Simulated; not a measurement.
Input file for the program:

Input:
```yaml
crystal:
  lattice:
    - [3.0785842439, 0.0, 0.0]
    - [-1.5392921219, 2.6397348147, 0.0]
    - [0.0, 0.0, 38.0]
  periodic: [true, true, false]
  atoms:
    - { symbol: S, position: [0.0, 0.0, 0.4223335808] }
    - { symbol: W, position: [0.6666666667, 0.3333333333, 0.4647838938] }
    - { symbol: C, position: [0.0, 0.0, 0.5] }
    - { symbol: W, position: [0.3333333333, 0.6666666667, 0.5352161062] }
    - { symbol: S, position: [0.0, 0.0, 0.5776664192] }
kpoints:
  mp_grid: { grid: [24, 24, 1] }
hamiltonian:
  xc: r2scan
  dispersion: d4
  pseudopotentials: { kind: paw }
scf:
  occupations: { method: gaussian, width: 0.05 }
relax:
  f_tol: 0.005
  max_steps: 150
output:
  eigenvalues: true
  stress: true
  write_potential: true
  volumetric_format: []
```

Output (shortened):

```
WARN output.stress: scf.convergence.dr2_threshold = 2.5e-8 eV (the default of a walk held to its f_tol) is looser than the 5e-10 eV advised for a printed …
Relaxation: its limit of steps is 150 (relax.max_steps)
Pseudopotentials: kind: paw
Pseudopotential: S, paw, valence charge 6
Pseudopotential: W, paw, valence charge 14
Pseudopotential: C, paw, valence charge 4
Functional definition: r2SCAN
Crystal: 5 atoms, lattice volume = 308.813 Å³
Basis set: ecut = 500 eV, 7935 PW (Γ), exchange–correlation on 96×96×1152 points (64 copies of the dense FFT grid, shifted against one another)
Bands: 27, of which v1, the nominal top of the filled ones, is band 22 counted from 1 (21 counted from 0)
Symmetry: 4 space group operations
Space group: C2/m (ITA 12), of the structure as read, at distance tolerance 6.8e-5 Å
k-points: 157 of 576
PAW frozen core: S, regenerated for the run's functional
PAW frozen core: W, regenerated for the run's functional
PAW frozen core: C, regenerated for the run's functional
Initial wavefunctions: pseudopotential atomic-orbital guess
Eigensolver: davidson
Functional: x = r2scan, c = r2scan; τ floored in thin density (d = 2e-4 eV/Å³)
all-band conjugate gradients solve this SCF's bands
SCF 1 converged in 9 iterations: F = -22860.827929 eV  dr2 = 5.56e-8
relax step   1: F+E_penalty+E_count = -22860.82792925 eV  Δ(F+E_penalty+E_count) = +0.000e0 eV  max|allowed force component| = 1.109e-1 eV/Å  Δτ_max = 0.0000 Å  (9 SCF iters, dr2 threshold 6.25e-7 eV, accepted)
density extrapolation: transplant  |δρ|_rms = 2.200e-2 e/Å³  SAD shift = 8.018e-3 e/Å³
Crystal: 5 atoms, lattice volume = 308.813 Å³
Initial density: handed on by an earlier stage of this run
Initial wavefunctions: those handed on with the density
SCF 2 converged in 6 iterations: F = -22860.828739 eV  dr2 = 6.46e-8
relax step   2: F+E_penalty+E_count = -22860.82873948 eV  Δ(F+E_penalty+E_count) = -8.102e-4 eV  max|allowed force component| = 6.270e-2 eV/Å  Δτ_max = 0.0173 Å  (6 SCF iters, dr2 threshold 7.69e-7 eV, accepted)
density extrapolation: transplant  |δρ|_rms = 2.204e-2 e/Å³  SAD shift = 3.513e-3 e/Å³
Crystal: 5 atoms, lattice volume = 308.813 Å³
SCF 3 converged in 6 iterations: F = -22860.829416 eV  dr2 = 1.85e-8
relax step   3: F+E_penalty+E_count = -22860.82941580 eV  Δ(F+E_penalty+E_count) = -6.763e-4 eV  max|allowed force component| = 2.431e-2 eV/Å  Δτ_max = 0.0070 Å  (6 SCF iters, dr2 threshold 2.46e-7 eV, accepted)
density extrapolation: transplant  |δρ|_rms = 2.203e-2 e/Å³  SAD shift = 2.582e-3 e/Å³
Crystal: 5 atoms, lattice volume = 308.813 Å³
SCF 4 converged in 5 iterations: F = -22860.829536 eV  dr2 = 5.77e-8
relax step   4: F+E_penalty+E_count = -22860.82953554 eV  Δ(F+E_penalty+E_count) = -1.197e-4 eV  max|allowed force component| = 8.225e-3 eV/Å  Δτ_max = 0.0035 Å  (5 SCF iters, dr2 threshold 8.88e-8 eV, accepted)
density extrapolation: transplant  |δρ|_rms = 2.202e-2 e/Å³  SAD shift = 3.416e-3 e/Å³
Crystal: 5 atoms, lattice volume = 308.813 Å³
SCF 5 converged in 7 iterations: F = -22860.829593 eV  dr2 = 4.29e-10
relax step   5: F+E_penalty+E_count = -22860.82959284 eV  Δ(F+E_penalty+E_count) = -5.730e-5 eV  max|allowed force component| = 2.145e-3 eV/Å  Δτ_max = 0.0051 Å  (7 SCF iters, accepted)
Crystal: 5 atoms, lattice volume = 308.813 Å³
SCF 6 converged in 2 iterations: F = -22860.829593 eV  dr2 = 7.01e-11
WARN: The output density's exchange-correlation potential varies sharply where the density is thin …
SCF converged after 2 iterations
Free energy (F): -22860.829593 eV
Harris-Foulkes:  -22860.829593 eV  (|F-HF|=7.46e-10)
Internal energy: -22860.827937 eV  (E = F + TS)
E sigma→0 (E₀):  -22860.828765 eV
Entropy (-TS):   -0.001656 eV (-0.331 meV/atom)
Fermi energy:    -5.337427 eV
--- Per-component energies (eV) ---
  E_band       = -1193.188905
  E_kinetic    = 1209.956093
  E_local      = -158572.195883  (includes V_loc(G=0)·N_el)
  E_nonlocal   = 84.328717
  E_hartree    = 78552.772373
  E_xc         = -730.997014
  E_vxc        = -776.965219  (∫ρ·V_xc dr)
  E_paw        = -18505.817189  (= ΣΔE_a)
  E_vpaw       = -283.070303  (= ΣTr[D̂ρ^β])
  E_aug_tail   = -0.000091  (compensation charges beyond the density's cutoff)
  E_vtau       = 39.214088  (kinetic-family band-sum trace: ∫τ·v_τ [+ j·A + Jᵃ·Aᵃ] dr)
  E_ewald      = 75103.187480
  E_disp       = -0.642219  (pairwise vdW)
  E_core_change = -1.420205  (= ΣΔE_core)
  E_smearing   = -0.001656  (= −TS)
  E_closure    = 0.000000  (closes the sum)
  Σ components = -22860.829593   (vs F -22860.829593, Δ=0.00e0)
--- Forces (eV/Å), atoms counted from 1 ---
  atom   1  S      0.00000000    -0.00042338    -0.00163802
  atom   2  W      0.00000000     0.00211965     0.00203972
  atom   3  C      0.00000000     0.00000000     0.00000000
  atom   4  W      0.00000000    -0.00211965    -0.00203972
  atom   5  S      0.00000000     0.00042338     0.00163802
  max |Σ_I F_I| component: 1.08e-19 eV/Å
--- 2D stress c σ (N/m, compression-positive) ---
       -2.995306       0.000000       0.000000
        0.000000      -0.874512       0.000000
        0.000000       0.000000       0.000000
  P = ½ c Tr σ = -1.9349 N/m
  The stress holds the Pulay correction. Without it, at fixed plane waves: P = -1.9877 N/m
  The stress includes an estimate of the error left by incomplete SCF convergence (largest component 0.0001 N/m …
--- Band table (eV; the first three rows and the last of 157) ---
  k-point 0: bands = ["-81.7578", "-81.7447", "-45.5792", "-45.3410", "-45.1629", "-45.1449", "-45.1442", "-45.1233", "-21.5089", "-20.9487", "-18.4610", "-13.6842", "-10.7772", "-9.6993", "-9.5648", "-8.3928", "-8.2542", "-7.9439", "-7.3266", "-7.1823", …
  k-point 1: bands = ["-81.7572", "-81.7442", "-45.5768", "-45.3407", "-45.1656", "-45.1532", "-45.1466", "-45.1324", "-21.4728", "-20.9220", "-18.4505", "-13.6385", "-10.7724", "-9.6742", "-9.6458", "-8.4050", "-8.3757", "-7.8973", "-7.3996", "-7.2587", …
  k-point 2: bands = ["-81.7554", "-81.7427", "-45.5697", "-45.3400", "-45.1794", "-45.1733", "-45.1586", "-45.1516", "-21.3661", "-20.8432", "-18.4198", "-13.5042", "-10.7587", "-9.8730", "-9.6048", "-8.7131", "-8.3317", "-7.9318", "-7.5801", "-7.4158", …
  k-point 156: bands = ["-81.7222", "-81.7175", "-45.5882", "-45.5610", "-45.4229", "-45.3633", "-45.3446", "-45.2962", "-19.0735", "-19.0709", "-17.7246", "-12.3992", "-12.0022", "-11.3917", "-11.1200", "-10.3797", "-9.7129", "-9.6362", "-8.9387", "-8.2343", …
  band table: 27 of 27 bands, residual norms ≤ 1.0e-3 eV
--- Relaxed structure (5 steps of the walk, 5 accepted, 0 SCFs on fresh bases) ---
  F+E_penalty+E_count = -22860.82959284 eV   max|allowed force component| = 2.145e-3 eV/Å
  cell:  # Å, volume = 308.8125 Å³
    - [3.0785842439, -2.9156207828645615e-11, 0.0]
    - [-1.539292121925, 2.6397348147145783, 0.0]
    - [0.0, 0.0, 38.0]
  atoms:
    - { symbol: S, position: [-0.0012616820454544125, -0.0025233640909088253, 0.42260476170168537] }
    - { symbol: W, position: [0.6645521238408859, 0.329104247681772, 0.4649231165934122] }
    - { symbol: C, position: [0.0, 0.0, 0.5] }
    - { symbol: W, position: [0.335447876159114, 0.6708957523182281, 0.535076883406588] }
    - { symbol: S, position: [0.0012616820454544125, 0.0025233640909088253, 0.5773952382983146] }
```

Cost: around 15 core-minutes (rough) on shared cores.

This run is a variant of the relaxed cell: strain +1 % along x, +0 % along y, atoms relaxed.

The layer was typed in or built on a layer type; whether it exists free-standing was not checked. The strained cell keeps its size and symmetry.

Potentials: the later of the program's two PAW sets.

The program is a plane-wave DFT code.
